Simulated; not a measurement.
Zr3Tl2Cu2S8:
```xyz
15
Lattice="7.1539 1.8606 0.0000 -7.1539 1.8606 0.0000 -5.8082 0.0000 12.7119" Properties=species:S:1:pos:R:3 pbc="T T T"
Zr     0.0000     0.0000     0.0000
Zr    -7.1409     1.8606     4.8467
Zr     1.3326     1.8606     7.8652
Tl    -9.3188     1.8606    10.2083
Tl     3.5106     1.8606     2.5036
Cu    -0.5235     1.8606     2.4786
Cu    -5.2847     1.8606    10.2333
S     -6.2666     1.8606     2.4274
S      0.4584     1.8606    10.2844
S     -7.5780     1.8606     7.3713
S      1.7698     1.8606     5.3405
S     -1.6956     1.8606     4.4387
S     -4.1126     1.8606     8.2731
S     -1.7149     1.8606     0.5317
S     -4.0934     1.8606    12.1801
```

Relaxed with r²SCAN+D4.

**Question.** Give charges and volumes of the independent atoms from Bader basins, plane-wave PAW r²SCAN+D4.

**Answer.** 

```csv
atom,Bader charge (e),Bader volume (Å³)
Zr1,+2.16,12.4
Zr2,+2.17,12.3
Tl4,+0.70,28.4
Cu6,+0.45,12.4
S8,-1.09,23.2
S10,-1.15,29.4
S12,-1.05,29.6
S14,-1.10,27.3
```

Space group C2/m. The first step of the workflow began from a Materials Project structure, measured or hypothetical; the Crystallography Open Database copy checked does not list it. Its standing as an ambient phase is unchecked. Symmetry was held in the r²SCAN+D4 relaxation; its stability against distortions is not shown here. The run is not spin-polarised. Scalar-relativistic: spin–orbit coupling is off unless named, which matters more the heavier the elements.

Potentials: the later of the program's two PAW sets.
